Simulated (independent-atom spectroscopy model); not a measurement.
Simulated ion backscattering from a thin film (Rutherford cross sections with L'Ecuyer screening, mean atomic weights, no energy loss or resonances); ideal resolution, and atoms about as light as the ion give no peak. Conditions: 2 MeV ⁷Li ions, scattering angle 170°.

Problem. Which composition gives this spectrum?

| energy (keV) | relative intensity |
| --- | --- |
| 1242 | 8.1 |
| 1473 | 100.0 |
| 1607 | 56.4 |

In this model the signal per atom, relative to the largest, is 0.286 for the peak at 1242, 0.591 for the peak at 1473, 1.00 for the peak at 1607.

A. Zr₁₂Ni₃Te₄
B. Zr₂NiTe
C. Zr₆NiTe₂
D. Zr₁₂NiTe

Solution. C. Assignments: 1242 Ni, 1473 Zr, 1607 Te. Intensity over signal per atom gives Ni 8.1/0.286 ≈ 28, Zr 100.0/0.591 ≈ 170, Te 56.4/1.00 ≈ 56, in the ratio 1 : 6 : 2.
